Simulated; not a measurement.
**Computed properties of BN**

BN:
```cif
data_B6N6
_chemical_formula_sum 'B6 N6'
_space_group_name_H-M_alt 'P 1'
_space_group_IT_number 1
_cell_length_a 2.50618
_cell_length_b 2.50618
_cell_length_c 19.79924
_cell_angle_alpha 90.000
_cell_angle_beta 90.000
_cell_angle_gamma 120.000
loop_
_space_group_symop_operation_xyz
  'x, y, z'
loop_
_atom_site_label
_atom_site_type_symbol
_atom_site_fract_x
_atom_site_fract_y
_atom_site_fract_z
_atom_site_occupancy
B1 B 0.00000 0.00000 0.08353 1
N1 N 0.33333 0.66667 0.08364 1
B2 B 0.33333 0.66667 0.25000 1
N2 N 0.66667 0.33333 0.25011 1
B3 B 0.66667 0.33333 0.41632 1
N3 N 0.00000 0.00000 0.41640 1
B4 B 0.00000 0.00000 0.58353 1
N4 N 0.66667 0.33333 0.58364 1
B5 B 0.66667 0.33333 0.75000 1
N5 N 0.33333 0.66667 0.75011 1
B6 B 0.33333 0.66667 0.91632 1
N6 N 0.00000 0.00000 0.91640 1
```

Space group P6_3mc (No. 186); conventional cell a = 2.506 Å, b = 2.506 Å, c = 19.799 Å, α = 90.00°, β = 90.00°, γ = 120.00°.

Method: the unnamed program at the PBE+D3(BJ) level (PAW). Geometry: relaxed at this level of theory. Other levels are named where they apply.

Cell and energy:

* **Volume per atom**: 8.97 Å³
* **Density**: 2.30 g/cm³
* **Formation energy from the elements (no fitted shifts)**: -1.25 eV/atom

Electronic structure:

- Band gap: 4.16 eV (indirect)
- Valence-band maximum: on the K–Γ line, 7 % of the way from K
- Conduction-band minimum: at M (3 equivalent valleys)
- Smallest direct gap on the standard path: 4.54 eV
- Electron effective mass: 0.26, 1.1, 2.7 mₑ (principal values)

Mechanics:

Bulk modulus (Birch–Murnaghan fit): 27.9 GPa
Pressure derivative B′: 10.9

The start of the workflow was typed in or built on a structure type. Its sites differ from those of the usual phase in this space group: another stacking or structure type. The cell was relaxed with PBE+D3(BJ) under the symmetry of its start; its stability against distortions is not shown here. The references are the lowest solids computed at this level, not always the standard phases (solids in place of the gases).

Potentials: the later of the program's two PAW sets.
